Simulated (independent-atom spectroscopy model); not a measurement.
**X-ray reflectivity of InSb / TiSi₂ / MgO**

Calculated: specular X-ray reflectivity by Parratt recursion with Névot-Croce roughness and Henke factors; no beam divergence or background; θ is the grazing angle of incidence, not 2θ. Photon energy 10000 eV; layers from the top.

```csv
layer,density (g/cm³),thickness (nm),roughness of its top (nm)
InSb,5.68,3.28,0.87
TiSi₂,3.94,6.81,0.1
MgO,3.58,substrate,0.58
```

```csv
θ (°),log₁₀ R
0.1,-0.03
0.15,-0.04
0.2,-0.08
0.25,-0.71
0.3,-1.18
0.35,-1.57
0.4,-1.89
0.45,-2.12
0.5,-2.29
0.55,-2.46
0.6,-2.65
0.65,-2.87
0.7,-3.12
0.75,-3.38
0.8,-3.62
0.85,-3.83
0.9,-4.05
0.95,-4.33
1,-4.70
1.05,-5.25
1.1,-6.33
1.15,-6.63
1.2,-5.87
1.25,-5.66
1.3,-5.60
1.35,-5.57
1.4,-5.53
1.45,-5.48
1.5,-5.47
1.55,-5.49
1.6,-5.54
1.65,-5.63
1.7,-5.74
1.75,-5.86
1.8,-5.96
1.85,-6.05
1.9,-6.11
1.95,-6.16
2,-6.20
2.05,-6.24
2.1,-6.28
2.15,-6.33
2.2,-6.38
2.25,-6.43
2.3,-6.48
2.35,-6.52
2.4,-6.55
2.45,-6.58
2.5,-6.62
2.55,-6.65
```

The reflectivity stays below one half from 0.25° on. Away from its ends the grid shows 1 minimum deeper than 0.02 in log₁₀ R, and log₁₀ R is -6.6 at 2.55°.
